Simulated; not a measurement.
Input and command of a calculation (plane waves; scalar-relativistic PAW potentials unless the input names others):

```yaml
crystal:
  lattice:
    - [2.8314225677, 0.0, 0.0]
    - [0.0, 2.8314225677, 0.0]
    - [0.0, 0.0, 2.8314225677]
  atoms:
    - { symbol: Mn, position: [0.0, 0.0, 0.0], spin: 2.88 }
    - { symbol: Zn, position: [0.5, 0.5, 0.5] }
basis:
  ecutwfc: "800 eV"
kpoints:
  mp_grid: { grid: [14, 14, 14] }
hamiltonian:
  xc: pbesol
scf:
  occupations: { method: gaussian, width: 0.1 }
  lower_state_search: standard
  eigensolver: { kind: davidson }
output:
  forces: true
  eigenvalues: true
  stress: true
magnetization:
  spin_polarized: true
```

```bash
dft run input.yaml --threads 1 --pin off --max-ram 1331MiB --backend cpu --events-out ev --progress --plain --runs-dir out
```

Abridged log:
```
Basis set: ecut = 800 eV, 1189 PW (Γ), exchange–correlation on 54×54×54 points (8 copies of the dense FFT grid, shifted against one another)
Bands: 19, of which v1, the nominal top of the filled ones, is band 14 counted from 1 (13 counted from 0)
Symmetry: 48 space group operations
k-points: 120 of 2744
SCF iter   1: F=—  HF=-7149.157800 eV  |F-HF|=—  |Δ(HF+E_count)|=         —  Δρ=6.28e-2 (↑6.24e-2 ↓6.28e-2) dr2=2.15e0  dr2_m=1.30e-1  M=2.506 μB ∫|m|=2.592 μB  β_m=0.30  ethr=8.19e-3  ⟨swp⟩=2.4  Hψ=23599  notcnv=0
Mixer restart at iter 1: flushing history
SCF iter   2: F=—  HF=-7148.677351 eV  |F-HF|=—  |Δ(HF+E_count)|=   4.80e-1  Δρ=3.45e-2 (↑2.51e-2 ↓3.45e-2) dr2=6.67e-1  dr2_m=2.62e-2  M=2.648 μB ∫|m|=2.762 μB  β_m=0.40  ethr=7.97e-3  ⟨swp⟩=2.1  Hψ=9159  notcnv=0  defer=4
SCF iter   3: F=—  HF=-7149.062107 eV  |F-HF|=—  |Δ(HF+E_count)|=   3.85e-1  Δρ=1.40e-2 (↑1.40e-2 ↓1.19e-2) dr2=3.59e-2  dr2_m=7.97e-3  M=2.653 μB ∫|m|=2.791 μB  β_m=0.45  ethr=1.33e-4  ⟨swp⟩=2.9  Hψ=20725  notcnv=0  defer=6
SCF iter   4: F=—  HF=-7149.145478 eV  |F-HF|=—  |Δ(HF+E_count)|=   8.34e-2  Δρ=1.93e-2 (↑1.93e-2 ↓8.30e-3) dr2=1.48e-1  dr2_m=1.19e-2  M=2.669 μB ∫|m|=2.825 μB  β_m=0.38  ethr=1.33e-4  ⟨swp⟩=4.0  Hψ=13873  notcnv=0  defer=1
SCF iter   5: F=—  HF=-7149.221205 eV  |F-HF|=—  |Δ(HF+E_count)|=   7.57e-2  Δρ=4.52e-3 (↑4.52e-3 ↓3.79e-3) dr2=1.09e-2  dr2_m=1.55e-3  M=2.640 μB ∫|m|=2.794 μB  β_m=0.63  ethr=1.33e-4  ⟨swp⟩=4.0  Hψ=12554  notcnv=0
SCF iter   6: F=—  HF=-7149.289950 eV  |F-HF|=—  |Δ(HF+E_count)|=   6.87e-2  Δρ=6.31e-3 (↑6.31e-3 ↓4.42e-3) dr2=1.88e-2  dr2_m=2.44e-4  M=2.635 μB ∫|m|=2.801 μB  β_m=0.55  ethr=4.03e-5  ⟨swp⟩=4.0  Hψ=13017  notcnv=0
SCF iter   7: F=—  HF=-7149.294609 eV  |F-HF|=—  |Δ(HF+E_count)|=   4.66e-3  Δρ=2.30e-3 (↑1.91e-3 ↓2.30e-3) dr2=2.42e-3  dr2_m=8.19e-5  M=2.622 μB ∫|m|=2.787 μB  β_m=0.78  ethr=4.03e-5  ⟨swp⟩=3.7  Hψ=10548  notcnv=0
SCF iter   8: F=—  HF=-7149.295415 eV  |F-HF|=—  |Δ(HF+E_count)|=   8.06e-4  Δρ=6.17e-4 (↑1.58e-4 ↓6.17e-4) dr2=8.04e-5  dr2_m=2.08e-5  M=2.615 μB ∫|m|=2.780 μB  β_m=0.89  ethr=8.96e-6  ⟨swp⟩=4.0  Hψ=10386  notcnv=0
SCF iter   9: F=—  HF=-7149.295444 eV  |F-HF|=—  |Δ(HF+E_count)|=   2.95e-5  Δρ=3.51e-4 (↑3.51e-4 ↓1.05e-4) dr2=2.95e-5  dr2_m=4.16e-6  M=2.612 μB ∫|m|=2.777 μB  β_m=0.94  ethr=2.98e-7  ⟨swp⟩=4.1  Hψ=11583  notcnv=0
SCF iter  10: F=—  HF=-7149.295449 eV  |F-HF|=—  |Δ(HF+E_count)|=   4.76e-6  Δρ=6.90e-5 (↑6.90e-5 ↓1.86e-5) dr2=8.04e-7  dr2_m=2.86e-7  M=2.613 μB ∫|m|=2.777 μB  β_m=0.97  ethr=1.09e-7  ⟨swp⟩=3.6  Hψ=8934  notcnv=0
SCF iter  11: F=—  HF=-7149.295449 eV  |F-HF|=—  |Δ(HF+E_count)|=   4.90e-7  Δρ=2.43e-5 (↑2.43e-5 ↓2.25e-5) dr2=4.01e-7  dr2_m=3.03e-9  M=2.613 μB ∫|m|=2.777 μB  β_m=0.89  ethr=2.98e-9  ⟨swp⟩=4.0  Hψ=11584  notcnv=0
SCF iter  12: F=—  HF=-7149.295449 eV  |F-HF|=—  |Δ(HF+E_count)|=   4.53e-9  Δρ=1.29e-5 (↑1.29e-5 ↓8.98e-6) dr2=9.96e-8  dr2_m=2.38e-9  M=2.613 μB ∫|m|=2.777 μB  β_m=0.95  ethr=1.49e-9  ⟨swp⟩=2.4  Hψ=7955  notcnv=0
SCF iter  13: F=-7149.295450 eV  HF=-7149.295450 eV  |F-HF|=5.24e-9  |Δ(HF+E_count)|=   3.47e-8  Δρ=4.12e-6 (↑4.12e-6 ↓2.83e-6) dr2=6.32e-9  dr2_m=1.00e-10  M=2.613 μB ∫|m|=2.777 μB  ethr=3.69e-10  ⟨swp⟩=3.6  Hψ=10006  notcnv=0
SCF 1 converged in 13 iterations: F = -7149.295450 eV  dr2 = 6.32e-9
  Residual-converged pass: ⟨swp⟩=3.3  Hψ=10582  notcnv=0  max |occ|·‖R‖ = 6.7e-6 eV (tolerance 6.7e-6 eV) dr2=6.26e-9  dr2_m=1.12e-10  dr2_onsite=2.20e-9  max |Δocc| = 9.4e-9
SCF converged after 13 iterations
Magnetization: 2.6129 μB (14.8064 up, 12.1936 down)
Absolute magnetization: 2.7810 μB (∫|ρ↑−ρ↓|, with the PAW one-centre terms)
Spin contamination: 0.0533 ħ² per cell (⟨S²⟩ above its minimum at these occupations)
Per-site moments (μB) at R_I (Å): [(2.51802977, 1.01148459), (-0.00227845, 1.01148459)]
Free energy (F): -7149.295450 eV
Harris-Foulkes:  -7149.295450 eV  (|F-HF|=5.24e-9)
Internal energy: -7149.288506 eV  (E = F + TS)
E sigma→0 (E₀):  -7149.291978 eV
Entropy (-TS):   -0.006943 eV (-3.472 meV/atom)
Fermi energy:    17.164039 eV
--- Forces (eV/Å), atoms counted from 1 ---
  atom   1  Mn     0.00000000     0.00000000     0.00000000
  atom   2  Zn     0.00000000     0.00000000     0.00000000
--- Stress (GPa, compression-positive) ---
       19.982296       0.000000       0.000000
        0.000000      19.982296       0.000000
        0.000000       0.000000      19.982296
  P = ⅓ Tr σ = 19.9823 GPa (199.823 kbar)
```

Apart from outputs, empty bands and the relaxation, which only the reference makes, the input differs from a reference run on usual settings in basis.ecutwfc: 420 → "800 eV"; scf.lower_state_search: not typed → "standard"; scf.eigensolver.kind: not typed → "davidson". The reference, at the same geometry, ended its own course with pressure 20.00 GPa, largest force 0.000 eV/Å, no gap on the mesh. This run converged in 13 SCF iterations with an energy at zero smearing 2.36 meV/atom below the reference's, pressure 19.98 GPa, largest force 0.000 eV/Å, no gap on the mesh.

Timing: of two timed runs behind this (inputs of 2 atoms), the shorter took 54 s of wall time and the longer 56 s, on one thread (processor not recorded). The program was a development build.
